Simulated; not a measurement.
Relaxed-ion elastic tensor of LaCuSeO in space group P4/nmm (No. 129; La on 2c, Cu on 2b, Se on 2c, O on 2a) in GPa (Voigt order), plane-wave PAW PBEsol; density 7.09 g/cm³, 17.42 Å³ per atom.

```tsv
	1	2	3	4	5	6
1	177	49.3	60.5	0.0	0.0	0.0
2	49.3	177	60.5	0.0	0.0	0.0
3	60.5	60.5	101	0.0	0.0	0.0
4	0.0	0.0	0.0	27.8	0.0	0.0
5	0.0	0.0	0.0	0.0	27.8	0.0
6	0.0	0.0	0.0	0.0	0.0	46.0
```

### Question
Is the crystal mechanically stable?

### Answer
Yes: the smallest eigenvalue of C is 27.8 GPa.

### Question
Work out the Voigt, Reuss and Hill averages.

### Answer
K_V = 88.4, K_R = 83.5, K_H = 85.9; G_V = 39.3, G_R = 34.9, G_H = 37.1 GPa.

### Question
Give Young's modulus, Poisson's ratio, Pugh's ratio and the universal anisotropy index.

### Answer
E = 9KG/(3K + G) = 97.3 GPa; ν = 0.31; K/G = 2.32 (ductile by the Pugh limit of 1.75); A_U = 5G_V/G_R + K_V/K_R − 6 = 0.69.

### Question
Estimate the sound speeds and the Debye temperature.

### Answer
v_l = √((K + 4G/3)/ρ) = 4370 m/s, v_t = √(G/ρ) = 2290 m/s, mean 2560 m/s; Θ = (h/k)(3n/4πV)^(1/3) v_m = 294 K.

### Question
How much does each axis shrink under pressure?

### Answer
Linear compressibilities β_i = Σ_j S_ij (j = 1 to 3): x 2.6, y 2.6, z 6.7 per TPa.

The first step of the workflow began from a Materials Project structure, measured or hypothetical; the Crystallography Open Database files this formula in space group No. 129, but the cells were not matched. Its standing as an ambient phase is unchecked. The PBEsol relaxation kept the symmetry of its start; its stability against distortions is not shown here. The run is not spin-polarised. No Hubbard U is applied. Spin–orbit coupling is left out wherever it is not named.

Potentials: the later of the program's two PAW sets.
